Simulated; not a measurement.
CsGdS₂ in space group R-3m (No. 166; Cs on 3a, Gd on 3b, S on 6c), r²SCAN in a plane-wave PAW code, all energies at zero smearing, with the estimated change up to a 700 eV cutoff added, with one set of potentials and settings (totals compare only within such a set). Cell of 4 atoms (1 Cs, 1 Gd, 2 S): -16852.221 eV.

```tsv
element	reference phase	E (eV/atom)
Cs	Im-3m, 1 atoms in the cell	-5685.9274
Gd	P6_3/mmc, 2 atoms in the cell, spin-polarised	-9346.2400
S	P2/c, 32 atoms in the cell	-905.8156
```

Formation energy per atom, worked out: (-16852.221 − 1×(-5685.9274) − 1×(-9346.2400) − 2×(-905.8156))/4 = -2.106 eV/atom (-203 kJ per mol of atoms), at 0 K, without zero-point energy or fitted corrections.

The workflow started from an entry of the Crystallography Open Database (COD, 293 K), which files this formula under 2 space groups. Whether it is the stable phase at ambient conditions was not checked. The cell was relaxed with r²SCAN under the symmetry of its start; its stability against distortions is not shown here. Magnetic state: ferromagnetic, the only order run, not a proven ground state. The cell computed holds one magnetic atom, so no antiferromagnetic order was within reach. Caveat: open 4f shells can settle in a state that is not the lowest. Other orbital occupations within this spin state were not tried. No Hubbard U is applied. The references are the lowest solids computed at this level, not always the standard phases. Scalar-relativistic: spin–orbit coupling is off unless named, which matters more the heavier the elements.

Potentials: the later of the program's two PAW sets.
